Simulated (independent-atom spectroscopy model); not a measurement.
Simulated ion backscattering from a thin film (Rutherford cross sections with L'Ecuyer screening, mean atomic weights, no energy loss or resonances); ideal resolution, and atoms about as light as the ion give no peak. Conditions: 2 MeV ⁴He ions, scattering angle 170°.

Q: Which composition gives this spectrum?

| energy (keV) | relative intensity |
| --- | --- |
| 427 | 0.84 |
| 1504 | 100.0 |
| 1685 | 37.4 |

In this model the signal per atom, relative to the largest, is 0.0112 for the peak at 427, 0.401 for the peak at 1504, 1.00 for the peak at 1685.

A. NbFeB
B. Nb₃Fe₂₀B₆
C. Nb₂FeB₂
D. Nb₂Fe₁₀B₃

A: B. Assignments: 427 B, 1504 Fe, 1685 Nb. Intensity over signal per atom gives B 0.84/0.0112 ≈ 75, Fe 100.0/0.401 ≈ 250, Nb 37.4/1.00 ≈ 37, in the ratio 6 : 20 : 3.
